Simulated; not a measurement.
Sb$_{2}$W:
```xyz
6
Lattice="1.6802 -6.4168 0.0000 1.6802 6.4168 0.0000 0.0000 0.0000 5.9450" Properties=species:S:1:pos:R:3 pbc="T T T"
W      1.6802    -5.1301     2.9690
W      1.6802     5.1301     5.9414
Sb     1.6802    -0.7752     2.1464
Sb     1.6802     0.7752     5.1189
Sb     1.6802     2.6825     1.2755
Sb     1.6802    -2.6825     4.2480
```

Relaxed with PBEsol. Special points in fractions of this cell's reciprocal vectors: Γ (0.000, 0.000, 0.000); Y (-0.500, 0.500, 0.000); C0 (-0.267, 0.733, 0.000); Σ0 (0.267, 0.267, 0.000); Z (0.000, 0.000, 0.500); A0 (0.267, 0.267, 0.500); E0 (-0.267, 0.733, 0.500); T (-0.500, 0.500, 0.500); S (0.000, 0.500, 0.000); R (0.000, 0.500, 0.500).

**Question.** List the band energies nearest the Fermi level at these points for plane-wave PAW PBEsol.

**Answer.** In eV from the Fermi level; about four levels below and three above (degenerate sets whole), none deeper than 8.9 eV; points with the same levels are listed once.

```tsv
k	below	above
Γ	-1.15 -1.05 -0.95 -0.24	0.17 0.38 1.99
Y	-1.24 -0.30 -0.15 -0.13	0.13 0.52 0.55
C0	-2.76 -1.82 -1.38 -0.06	1.14 1.35 1.36
Z	-1.61 -1.61 -0.83 -0.83	0.11 0.11 0.11 0.11
A0	-2.17 -2.17 -0.95 -0.95	1.36 1.36 1.81 1.81
T	-0.41 -0.41 -0.02 -0.02	2.43 2.43 3.19 3.19
S	-2.54 -2.52 -1.02 -0.10	0.73 1.46 1.91
R	-2.09 -2.09 -0.77 -0.77	0.96 0.96 2.11 2.11
```

Space group Cmc2_1. The start of the workflow was typed in or built on a structure type; neither database checked (COD, Materials Project) lists it. Its standing as an ambient phase is unchecked. Symmetry was held in the PBEsol relaxation; its stability against distortions is not shown here. No spin polarisation was allowed. The volume moved by -21 % from the start of the relaxation. Its formation energy is positive at this level, so the cell may be metastable or incomplete. Spin–orbit coupling is left out wherever it is not named.

Potentials: the earlier of the program's two PAW sets. The files were generated under PBE; for other functionals the program regenerates the frozen cores, and for LDA and PBEsol the local potential too.
